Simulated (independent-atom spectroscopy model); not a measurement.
## Y₃Pt: ion backscattering

Material: Y₃Pt, density 6.835 g/cm³ (from a DFT-relaxed cell). Simulated ion backscattering from a thin film (Rutherford cross sections with L'Ecuyer screening, mean atomic weights, no energy loss or resonances); ideal resolution, and atoms about as light as the ion give no peak.

Conditions: 2 MeV ⁴He ions, scattering angle 165°.

| energy (keV) | assignment | relative intensity | kinematic factor | cross section (b/sr) |
| --- | --- | --- | --- | --- |
| 1675 | Y | 75.5 | 0.8377 | 2.02 |
| 1845 | Pt | 100.0 | 0.9225 | 8.02 |

**Question.** How do the shares of the listed intensity compare with the atomic fractions?

**Answer.** Pt: 57.0 % of the intensity, 25.0 % of the atoms; Y: 43.0 % of the intensity, 75.0 % of the atoms. The Rutherford cross section grows roughly as Z².
